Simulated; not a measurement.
Given:

ZnGeAs₂:
```
ZnGeAs2
1.0
   -2.83651     2.83651     5.60022
    2.83651    -2.83651     5.60022
    2.83651     2.83651    -5.60022
As Ge Zn
4 2 2
Direct
  0.37500   0.37603   0.50103
  0.62397   0.12500   0.99897
  0.87500   0.87397   0.49897
  0.12603   0.62500   0.00103
  0.50000   0.50000   0.00000
  0.25000   0.75000   0.50000
  0.00000   0.00000   0.00000
  0.75000   0.25000   0.50000
```

This is the r²SCAN-relaxed structure.

Problem. All from r²SCAN (plane waves, PAW), unless another level is named. Estimate the Bader charges.

Solution. As -0.55, Ge +0.53, Zn +0.57 e.

Space group I-42d (chalcopyrite). The workflow started from an entry of the Crystallography Open Database (COD). Whether it is the stable phase at ambient conditions was not checked. Symmetry was held in the r²SCAN relaxation; its stability against distortions is not shown here.

Potentials: the later of the program's two PAW sets.
